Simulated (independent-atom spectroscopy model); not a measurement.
Simulated: angle-resolved photoelectron peak ratio of a uniform film on a substrate, with effective attenuation lengths from TPP-2M inelastic mean free paths (nominal band gaps) corrected for elastic scattering by the single-scattering albedo, Dirac-Hartree-Slater cross sections, magic-angle geometry in the dipole approximation. Angles are from the surface normal. Film In (6.57 g/cm³) on GaN (6.15 g/cm³), photon energy 1253.6 eV, peaks In 3d5/2 (film) and Ga 3p3/2 (substrate).

Attenuation lengths: 1.67 nm for the film peak in the film, 2.24 nm for the substrate peak in the film and 1.76 nm in the substrate.

Problem. The model is R = R∞·[1 − exp(−d/(L_f cos θ))]/exp(−d/(L_s cos θ)), with L_f and L_s the lengths of the film and substrate peaks in the film, and R∞ = 4.994 the ratio of the two bulk signals. How thick is the film?

```tsv
emission angle (°)	film/substrate ratio
0	2.41
10	2.45
20	2.59
30	2.84
40	3.27
45	3.59
50	4.02
55	4.62
```

Solution. d = 0.72 nm. At normal emission 1 − exp(−d/L_f) = 0.350 and exp(−d/L_s) = 0.725, which gives R ≈ 2.41.
